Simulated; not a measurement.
ZnPt (L1₀ or tetragonal B2, P4/mmm) under volume change, the unnamed program at the PBE level (PAW), shape and atoms relaxed at each volume.

```csv
V (Å³/atom),E − E(relaxed) (meV/atom),P (GPa)
13.281,78.0,20.97
13.718,32.4,12.64
14.156,7.6,5.73
14.594,0.0,0.00
15.032,___,___
15.470,25.3,-8.72
15.908,___,___
```

What belongs in the gaps?


- 15.032, E − E(relaxed) (meV/atom): 6.7
- 15.032, P (GPa): -4.77
- 15.908, E − E(relaxed) (meV/atom): 53.7
- 15.908, P (GPa): -11.99

What does a third-order Birch–Murnaghan fit give for V₀, B₀ and B′?

V₀ = 14.59 Å³/atom, B₀ = 174 GPa, B′ = 5.2.

The first step of the workflow began from a Materials Project structure, measured or hypothetical; the Crystallography Open Database files this formula in space group No. 123, but the cells were not matched. Whether it is the stable phase at ambient conditions was not checked. The PBE relaxation kept the symmetry of its start; of distortions, only those at the zone centre were tested. No spin polarisation was allowed. Spin–orbit coupling is left out wherever it is not named.

Potentials: the later of the program's two PAW sets.
